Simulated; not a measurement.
The relaxed structure here is a generated cell of NbN: the first start was made by placing the elements on the sites of a structure type, and the end was not matched to a known phase here, so it may be hypothetical. Known forms of NbN include space group No. 225.

The end point of a relaxation of NbN. Space group P6/mmm (No. 191). These are PBEsol (plane waves to 420 eV, PAW, scalar-relativistic) values and carry that method's errors.

Space group P6/mmm (No. 191); a = 5.2124 Å, b = 5.2124 Å, c = 2.8982 Å, α = 90.00°, β = 90.00°, γ = 120.00°

```csv
atom,site,symmetry,x,y,z
N,3f,mmm,0.0000,0.5000,0.0000
Nb,1a,6/mmm,0.0000,0.0000,0.0000
Nb,2d,-6m2,0.3333,0.6667,0.5000
```

For NbN, the volume per atom comes out as 11.37 Å³ and the band gap is no gap (metallic). The density of states at the Fermi level is about 0.16 states/eV/atom (0.05 eV Fermi–Dirac broadening, 10×10×16 k-mesh) and the shortest distances is N–Nb 2.09 Å; N–N 2.61 Å; Nb–Nb 2.90 Å. The k-mesh is 10×10×16.

Band energies at high-symmetry points (eV from the Fermi level; labels of this space group; no spin-orbit coupling), from −5 eV up to 1.5 eV:

```csv
point,energies
Γ,-4.78 -2.74 -2.74 -2.62 -2.18 -1.89 -1.25 -1.25 0.57 0.57
M,-4.18 -2.84 -2.63 -1.21 -0.63 1.09 1.34
K,-4.70 -4.70 -2.64 -2.63 -0.76 -0.76 1.46
A,-4.83 -3.43 -3.43 -2.80 -2.80 -1.55 0.67 0.67
L,-4.13 -4.07 -3.09 -2.81 -1.59 -1.21 0.79 1.21
H,-3.25 -3.25 -2.30 -2.30 -1.17
```

No spin polarisation in the result.

The run could not lose the symmetry of its start: the end is stationary, and may be a saddle point rather than a minimum.

All atoms sit on sites fixed by symmetry, so only the cell could relax.
